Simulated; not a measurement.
YNbN$_{3}$ (cubic perovskite, Pm-3m) under volume change, plane-wave PAW PBEsol, scaled uniformly.

```
V (Å³/atom)  E − E(relaxed) (meV/atom)  P (GPa)
-----------  -------------------------  -------
11.743                            79.0    23.75
12.131                            33.1    14.52
12.518                             7.8     6.63
12.905                             0.0     0.00
13.292                             7.0    -5.70
13.679                            26.9   -10.69
14.066                            58.2   -15.07
```

**Question.** What does a third-order Birch–Murnaghan fit give for V₀, B₀ and B′?

**Answer.** V₀ = 12.90 Å³/atom, B₀ = 207 GPa, B′ = 4.1.

The start of the workflow was typed in or built on a structure type; neither database checked (COD, Materials Project) lists it. Whether it is the stable phase at ambient conditions was not checked. The PBEsol relaxation kept the symmetry of its start. At this level the phase is dynamically unstable (imaginary phonons). The workflow began spin-polarised and lost its moments.

Potentials: the earlier of the program's two PAW sets. The files were generated under PBE; for other functionals the program regenerates the frozen cores, and for LDA and PBEsol the local potential too.
